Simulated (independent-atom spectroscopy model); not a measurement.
Simulated survey. Each area is atoms × Dirac-Hartree-Slater cross section × dipole angular factor (unpolarised light) × TPP-2M mean free path, with flat transmission and tabulated elemental binding energies, so there are no chemical shifts. The TPP-2M gap parameter is set to 0, which shortens the paths if the solid is an insulator. Listed are full shells bound by more than 14 eV, with kinetic energy above 150 eV and area above 1 % of the strongest (a doublet is listed only if both partners pass the cuts on binding and kinetic energy, and then whole if its stronger partner passes 1 %); Auger lines and the 2s levels of N, O and F are left out, and shallow levels are bands in real solids. Conditions: photon energy 1486.7 eV, 60° between source and analyser; density 2.692 g/cm³.

Task: Every element of the compound shows at least one peak. Which elements are present, and in what ratio?

```tsv
binding energy (eV)	relative intensity
30.5	4.3
63.5	9.9
162.5	11.6
163.6	5.9
230.9	15.3
532.0	100.0
1070.8	81.4
```

In this model the signal per atom, relative to the largest, is 1.00 for the peak at 1070.8, 0.376 for the peak at 230.9, 0.614 for the peak at 532.0.

Result: Na₂SO₄. Assignments: 30.5 Na 2p, 63.5 Na 2s, 162.5 S 2p3/2, 163.6 S 2p1/2, 230.9 S 2s, 532.0 O 1s, 1070.8 Na 1s. Intensity over signal per atom gives Na 81.4/1.00 ≈ 81, S 15.3/0.376 ≈ 41, O 100.0/0.614 ≈ 160, in the ratio 2 : 1 : 4.
